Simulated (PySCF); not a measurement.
A molecule has these computed properties, in two different shapes (one for each geometry named):

dipole moment (r2SCAN/def2-TZVP, PySCF; gas phase, geometry PBE0-D3(BJ)/def2-SVP): 2.08 D
highest occupied level (M06-2X/def2-TZVP, PySCF; gas phase, geometry TPSSh-D3(BJ)/def2-SVP): -11.93 eV
orbital gap (r2SCAN/def2-TZVP, PySCF; gas phase, geometry PBE0-D3(BJ)/def2-SVP): 6.26 eV
mean static polarisability (PBE/def2-TZVP, PySCF; gas phase, geometry PBE0-D3(BJ)/def2-SVP): 30.5 bohr³
dipole moment (PBE/def2-TZVP, PySCF; gas phase, geometry PBE0-D3(BJ)/def2-SVP): 2.05 D
highest occupied level (r2SCAN/def2-TZVP, PySCF; gas phase, geometry PBE0-D3(BJ)/def2-SVP): -9.61 eV
mean static polarisability (PBE/def2-TZVP, PySCF; gas phase, geometry TPSSh-D3(BJ)/def2-SVP): 30.7 bohr³
mean static polarisability (M06-2X/def2-TZVP, PySCF; gas phase, geometry TPSSh-D3(BJ)/def2-SVP): 28.9 bohr³
dipole moment (PBE/def2-TZVP, PySCF; gas phase, geometry TPSSh-D3(BJ)/def2-SVP): 1.78 D

**Question.** To which candidate do these values belong?
A. F4Se (SMILES F[Se](F)(F)F)
B. C4H6BF (SMILES C#CB(C)CF)
C. C4H4BF (SMILES FB1C=CC=C1)
D. C4H4F2O2 (SMILES FC(F)=C1COCO1)

**Answer.** A, F4Se (SMILES F[Se](F)(F)F). The TPSSh geometry is the see-saw shape (C2v) of the ground state; the PBE0 geometry is a square pyramid (C4v), which lies higher in energy and isn't the stable structure. The others differ: C4H4F2O2 (SMILES FC(F)=C1COCO1) has highest occupied level -5.44 eV (r2SCAN/def2-TZVP, PySCF; gas phase, geometry B3LYP-D3(BJ)/def2-SVP) and dipole moment 1.75 D (r2SCAN/def2-TZVP, PySCF; gas phase, geometry B3LYP-D3(BJ)/def2-SVP); C4H6BF (SMILES C#CB(C)CF) has orbital gap 4.45 eV (r2SCAN/def2-TZVP, PySCF) and highest occupied level -6.86 eV (r2SCAN/def2-TZVP, PySCF); C4H4BF (SMILES FB1C=CC=C1) has mean static polarisability 53.0 bohr³ (M06-2X/def2-TZVP, PySCF; gas phase, geometry B3LYP-D3(BJ)/def2-SVP) and highest occupied level -7.97 eV (M06-2X/def2-TZVP, PySCF; gas phase, geometry B3LYP-D3(BJ)/def2-SVP).
